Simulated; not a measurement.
AlN (rock salt, space group No. 225) at seven volumes, LDA (plane waves, PAW), scaled uniformly. One row is withheld.

| V (Å³/atom) | P (GPa) | gap on the k-mesh (eV) |
|---|---|---|
| 7.340 | 31.43 | 4.96 |
| 7.582 | ? | ? |
| 7.824 | 8.96 | 5.01 |
| 8.066 | 0.00 | 4.71 |
| 8.308 | -7.72 | 4.42 |
| 8.550 | -14.38 | 4.15 |
| 8.792 | -20.11 | 3.89 |

Task: Fit the shown pressures and predict the withheld one.

Result: P = (3/2)B₀(x^(7/2) − x^(5/2))[1 + (3/4)(B′ − 4)(x − 1)] with x = (V₀/V)^(2/3). Least squares on the six rows gives V₀ = 8.066 Å³/atom, B₀ = 277 GPa, B′ = 3.94. At V = 7.582, x = 1.0421 and P = 19.36 GPa. The run itself gave 19.36 GPa.

Task: Do the same for the gap.

Result: A parabola in y = ln(V/V₀) gives E_g = 4.73 + (-6.8)y + (-42)y² eV; at y = -0.0619 that is 4.99 eV. The run gave 5.03 eV. This near hit does not vouch for the parabola: the gap falls steadily on expansion from 7.824 Å³/atom but is nearly flat at smaller volumes, a bend too sharp for one parabola. The edges may move to other bands or points.

Space group Fm-3m (rock salt). This is a known high-pressure phase of the composition, relaxed here at zero pressure and then scaled, without thermal motion. Symmetry was held in the LDA relaxation; phonons on a q-mesh show no instability.

Potentials: the later of the program's two PAW sets.
